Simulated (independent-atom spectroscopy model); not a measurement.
Calculated: angle-resolved photoelectron peak ratio of a uniform film on a substrate, with effective attenuation lengths from TPP-2M inelastic mean free paths (nominal band gaps) corrected for elastic scattering by the single-scattering albedo, Dirac-Hartree-Slater cross sections, magic-angle geometry in the dipole approximation. Angles are from the surface normal. Film TiO₂ (4.09 g/cm³) on SiO₂ (2.2 g/cm³), photon energy 9251.7 eV, peaks Ti 1s (film) and Si 1s (substrate).

Attenuation lengths: 6.47 nm for the film peak in the film, 10.4 nm for the substrate peak in the film and 15.2 nm in the substrate.

**Question.** The model is R = R∞·[1 − exp(−d/(L_f cos θ))]/exp(−d/(L_s cos θ)), with L_f and L_s the lengths of the film and substrate peaks in the film, and R∞ = 3.203 the ratio of the two bulk signals. How thick is the film?

```tsv
emission angle (°)	film/substrate ratio
0	5.70
10	5.82
20	6.20
30	6.93
40	8.27
45	9.33
50	10.8
55	13.1
```

**Answer.** d = 9.0 nm. At normal emission 1 − exp(−d/L_f) = 0.751 and exp(−d/L_s) = 0.422, which gives R ≈ 5.70.
